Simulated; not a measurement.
## Hf3H: single point with the program

System: Hf$_{3}$H (copper gold prototype, strained and with displaced atoms), 4 atoms in the cell.

Input (lattice in Å, positions in fractions of it; a bare `kind: paw` takes the build's default datasets)
```yaml
crystal:
  lattice:
    - [4.364012, -0.090157, -0.058475]
    - [-0.090157, 4.256794, -0.011014]
    - [-0.058475, -0.011014, 4.3694]
  atoms:
    - { symbol: H, position: [0.425951, 0.235486, 0.853077] }
    - { symbol: Hf, position: [0.572428, 0.89178, 1.342505] }
    - { symbol: Hf, position: [1.088585, 0.408979, 1.367199] }
    - { symbol: Hf, position: [1.076183, 0.8977, 0.847807] }
kpoints:
  mp_grid: { grid: [2, 2, 2], shift: [0.5, 0.5, 0.5] }
hamiltonian:
  xc: pbe
  pseudopotentials:
    kind: paw
    paw:
      H: "pseudopotentials/pbe/paw/dft_paw_generated_soft_1/H.paw"
      Hf: "pseudopotentials/pbe/paw/dft_paw_generated_soft_1/Hf.paw"
scf:
  occupations: { method: fermi_dirac, width: 0.15 }
  convergence: { dr2_threshold: "1e-9 eV" }
  max_iter: 300
output:
  forces: true
  stress: true
  eigenvalues: true
```

These are results of a development build, PBE, plane waves, PAW datasets (generated soft set 1), not measurements.

Results

- Plane-wave cutoff used: 420 eV
- Pressure: -0.94 GPa
- Largest force: 1.256 eV/Å on Hf3
- Smearing term TS: 103.7 meV/atom
- Valence electrons: 79
- Irreducible k-points: 4
- CPU time: about 5 core-seconds on a shared host

```csv
atom,Fx (eV/Å),Fy (eV/Å),Fz (eV/Å)
H1,-0.342,-0.428,-0.081
Hf2,-0.178,1.125,-0.068
Hf3,0.576,-1.108,-0.138
Hf4,-0.057,0.410,0.287
```

Stress tensor in GPa, compression positive:
```
 0.00  2.83 -0.36
 2.83  0.70  0.00
-0.36  0.00 -3.51
```

The stress includes the program's correction for the finite plane-wave basis.

The k-mesh is coarse, so these values belong to this mesh and can lie far from the converged ones. The elements were drawn onto a prototype; most such cells aren't known phases.
